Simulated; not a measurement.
Simulated powder pattern, Cu Kα, λ = 1.54184 Å (kinematic, ideal powder, no thermal factors, no anomalous dispersion; the 30 strongest lines at most, above 1 %, up to 2θ = 90°):

```
2θ (°)  d (Å)  I/Imax (%)
------  -----  ----------
22.65   3.925          23
32.25   2.776         100
32.32   2.770          88
36.18   2.483          56
36.24   2.479          80
46.26   1.963          13
46.30   1.961          23
52.10   1.755          18
54.89   1.673          12
57.55   1.601          72
57.68   1.598          19
60.09   1.540         1.2
60.13   1.539         3.3
62.77   1.480         1.9
67.53   1.387          36
67.64   1.385          19
69.86   1.346          14
70.01   1.344          16
72.20   1.308          17
76.93   1.239         5.5
81.43   1.182         9.6
83.55   1.157          12
```

The pattern belongs to a structure relaxed with plane-wave PAW r²SCAN.

Task: Which compound is it?
(A) SiB6, R-3m (B on 18h, B on 18h, Si on 6c)
(B) B6P, R-3m (B on 18h, B on 18h, P on 6c)
(C) BP, P4_2/mnm (B on 4f, P on 4g)
(D) InP, zinc blende

Result: C, BP, P4_2/mnm (B on 4f, P on 4g)

Task: Give the lattice parameters.

Result: a = 5.551 Å, c = 3.197 Å.

The start of the workflow was typed in or built on a structure type; neither database checked (COD, Materials Project) lists it. It is not the phase usual at ambient conditions (space group No. 216). The cell was relaxed with r²SCAN under the symmetry of its start; its stability against distortions is not shown here.

Potentials: the earlier of the program's two PAW sets.
